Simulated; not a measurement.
## Varying the input for Tl₃S

The reference input for the program (plane-wave DFT with PAW):

```yaml
crystal:
  lattice:
    - [-2.35097, 2.35097, 5.142801]
    - [2.35097, -2.35097, 5.142801]
    - [2.35097, 2.35097, -5.142801]
  atoms:
    - { symbol: Tl, position: [0.75, 0.25, 0.5] }
    - { symbol: Tl, position: [0.25, 0.75, 0.5] }
    - { symbol: Tl, position: [0.5, 0.5, 0.0] }
    - { symbol: S, position: [0.0, 0.0, 0.0] }
basis:
  ecutwfc: 420
kpoints:
  mp_grid: { grid: [4, 4, 4] }
hamiltonian:
  xc: pbe
scf:
  occupations: { method: gaussian, width: 0.1 }
output:
  forces: true
  stress: true
  eigenvalues: true
```

Command:

```bash
dft run input.yaml --threads 1 --pin off --max-ram 2048MiB --backend cpu --events-out ev --progress --plain --runs-dir out
```

The run converges in 6 SCF iterations on 13 irreducible k-points: pressure 0.08 GPa, no gap. Time: 4.3 s on 1 thread of Arm Neoverse N1, with other jobs on the host, peak memory 0.41 GiB.

The inputs are trials, many of them unsound on purpose. Their numbers show the effect of the settings and aren't properties of the material. Each trial's input is given as a difference from the reference's; energies are extrapolated to zero smearing where there is one, and pressure is positive in compression. Charged cells sit in a uniform background, and their pressures hang on that convention.

Trial 1:

```diff
 basis:
-  ecutwfc: 420
+  ecutwfc: "14 Ha"
 kpoints:
-  mp_grid: { grid: [4, 4, 4] }
+  mp_grid: { kspacing: 0.51 }
 hamiltonian:
-  xc: pbe
+  xc: pw92
 scf:
+  convergence: { dr2_threshold: "1e-4 eV" }
```

The run converges in 6 SCF iterations on 13 irreducible k-points: pressure -4.44 GPa, no gap. It took 4 s. It warns that the cutoff lies under the recommended one, 420 eV for these potentials; that the SCF threshold is loose for the forces; that the SCF threshold is loose for the stress.

Trial 2:

```diff
+total_charge: 2
 basis:
+  ecutrho_ratio: 12
 hamiltonian:
+  hubbard: { sites: [{ species: Tl, l: p, u_eff: 3.0, u: 4.0 }] }
+  dispersion: d3bj
 scf:
-  occupations: { method: gaussian, width: 0.1 }
+  occupations: { method: gaussian }
+  max_iter: 89
```

The program refuses the input:

```text
Error: inconsistent input (hamiltonian.hubbard.sites[].u_eff, hamiltonian.hubbard.sites[].u, hamiltonian.hubbard.sites[].exx): hamiltonian.hubbard: set exactly one of `u_eff:` (Dudarev), `u:`/`j:` (Liechtenstein), or `exx:` (on-site exact exchange) on an entry
```

Next try, with these keys changed back:

```diff
 hamiltonian:
-  hubbard: { sites: [{ species: Tl, l: p, u_eff: 3.0, u: 4.0 }] }
```

The run converges in 10 SCF iterations on 13 irreducible k-points: pressure 2.83 GPa (with the neutralising background of the charged cell), no gap. It took 8.4 s.

Trial 3:

```diff
 crystal:
   atoms:
-    - { symbol: Tl, position: [0.25, 0.75, 0.5] }
+    - { symbol: Tl, position: [0.25, 0.75, 0.5], spin: 3.0 }
 hamiltonian:
+  dispersion: rvv10
 scf:
+  lower_state_search: "off"
+  max_iter: 71
 output:
+  populations: true
+magnetization:
+  spin_polarized: true
+  magnetic_field: 1
```

The program refuses the input:

```text
Error: inconsistent input (hamiltonian.dispersion, hamiltonian.xc): `dispersion: rvv10` has no transferable b for PBE exchange — Sabatini et al. (2013) fitted b=6.3 to rPW86, and the PBE refits of Peng & Perdew (2017) are task-dependent (b=6.6 S22 / b=10.0 layered). Use `xc: {exchange: rpw86 …
```

Next try, with these keys changed back:

```diff
 hamiltonian:
-  dispersion: rvv10
```

The run converges in 20 SCF iterations on 13 irreducible k-points: pressure 0.08 GPa, no gap, cell moment 0.00 μB (in the typed magnetic field). It took 32 s. It warns that the starting moments were lost.